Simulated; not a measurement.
Bi2S3 (hypothetical cell, started from the La2O3 or Ni2Al3 type, that opens on relaxation into S–Bi–S–Bi–S layers with van der Waals gaps between them), relaxed without dispersion correction with PBE (plane waves, PAW): a = 4.057 Å, b = 4.057 Å, c = 10.406 Å, α = 90.00°, β = 90.00°, γ = 120.00°.

gap (eV): 1.05
ΔH_f (eV/atom): -0.36

### Question
The same phase is relaxed and computed with r²SCAN in the same code. What are the cell and these values now?

### Answer
a = b = 4.0367 Å, c = 9.7550 Å, α = β = 90.00°, γ = 120.00°.

- gap (eV): 1.23
- ΔH_f (eV/atom): -0.40

Constructed cells (a structure type filled with these elements, in neither database checked): Bi2S3, La2O3 or Ni2Al3 type. All cells were relaxed under the symmetry of their starts (and spin orders); stability against distortions was not tested throughout. Spin–orbit coupling is left out wherever it is not named.

Potentials: the earlier of the program's two PAW sets. The files were generated under PBE; for other functionals the program regenerates the frozen cores, and for LDA and PBEsol the local potential too.

The program is a plane-wave DFT code.

Formation energies count from the lowest solids of the elements computed at the same level, not from gases.
